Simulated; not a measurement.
The relaxed structure here is a generated cell of Se: the first start was made by placing the elements on the sites of a structure type, and the end was not matched to a known phase here, so it may be hypothetical. Known forms of Se include space group No. 152.

A relaxed structure of Se. Space group P6₃/mmc (No. 194). The numbers are results of r2SCAN (plane waves to 500 eV, PAW, scalar-relativistic), not measurements.

Space group P6₃/mmc (No. 194); a = b = 3.741 Å, c = 7.335 Å, α = β = 90.00°, γ = 120.00°

```
atom  site  symmetry       x       y       z
----  ----  --------  ------  ------  ------
Se      2a      -3m.  0.0000  0.0000  0.0000
Se      2d      -6m2  0.6667  0.3333  0.2500
```

| Item | Value |
|---|---|
| Volume per atom | 22.22 Å³ |
| Density | 5.90 g/cm³ |
| Band gap | no gap (metallic) |
| Density of states at the Fermi level | about 0.41 states/eV/atom (0.05 eV Fermi–Dirac broadening, 14×14×7 k-mesh) |
| Shortest distances | Se–Se 2.83 Å |
| k-mesh | 14×14×7 |

Band energies at high-symmetry points (eV from the Fermi level; labels of this space group; no spin-orbit coupling), from −5 eV up to 2.7 eV:

```tsv
point	energies
Γ	-4.79 -2.91 -2.91 -1.53 -1.53 -1.42 -1.05 -1.05 -0.92 0.95 0.95
M	-4.54 -2.73 -2.40 -2.22 -2.08 -1.99 -1.87 2.24 2.48
K	-1.56 -1.39 0.54 0.54 0.97 0.97
A	-3.44 -3.44 -2.47 -2.47 -2.47 -2.47 0.15 0.15 0.15 0.15 1.28 1.28
L	-4.97 -4.97 -3.90 -3.90 0.47 0.47 0.67 0.67 1.22 1.22
H	-4.97 -4.97 -3.01 -3.01 -2.61 -2.61 1.89 1.89
```

No spin polarisation in the result.

The run could not lower the symmetry of its start; a shaken copy of this end point relaxes with r2SCAN to Ama2 (No. 40), 0.27 eV/atom lower.
